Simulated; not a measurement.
NaF (rock salt): tetragonal (Bain) path

NaF (rock salt), conventional cell a = b = c = 4.701 Å, α = β = γ = 90.00°. The calculation uses the primitive cell of 2 atoms, to which meshes and values per cell refer.

The cubic crystal is stretched along [001] and shrunk across it; the ratio is the stretch along the axis over the stretch across it, 1 for the crystal above. The volume and the fractional atomic positions are held.

Calculation: PBE (plane waves to 420 eV, PAW, scalar-relativistic). E is the zero-smearing estimate. Stress and pressure are positive under compression. Meshes differ from point to point; differences under 1 meV/atom mean nothing. k meshes: 12×12×12, 13×13×13, 14×14×14. σ∥ − σ⊥ is the stress along the axis minus that across it. NaF was relaxed with its symmetry unable to fall. The relaxed volume of NaF is well above the measured one; the method has no dispersion term. The zero of ΔE is the cubic cell at ratio 1.

| ratio | ΔE (meV/atom) | σ∥ − σ⊥ (GPa) | P (GPa) |
|---|---|---|---|
| 0.660 | 711 | 93.7 | 29.1 |
| 0.694 | 488 | 70.1 | 21.0 |
| 0.707 | 423 | 62.8 | 18.6 |
| 0.729 | 330 | 52.1 | 14.9 |
| 0.763 | 218 | 38.5 | 10.3 |
| 0.797 | 139 | 28.1 | 6.9 |
| 0.831 | 85 | 20.1 | 4.4 |
| 0.866 | 48 | 14.0 | 2.6 |
| 0.900 | 24 | 9.2 | 1.3 |
| 0.934 | 9 | 5.4 | 0.5 |
| 0.969 | 2 | 2.3 | 0.1 |
| 1.000 | 0 | 0.0 | 0.0 |
| 1.003 | 0 | -0.2 | 0.0 |
| 1.037 | 2 | -2.3 | 0.1 |
| 1.071 | 8 | -4.2 | 0.5 |
| 1.106 | 17 | -5.9 | 1.0 |
| 1.140 | 28 | -7.5 | 1.7 |

Read from the data:

The shear constant C′ = (C11 − C12)/2 (fit near ratio 1, atoms clamped) is 34 GPa. Starting structure (ratio 1) on this path: an energy minimum.

(Under strain, the slope of the energy per volume gives the stress and its curvature an elastic modulus.)
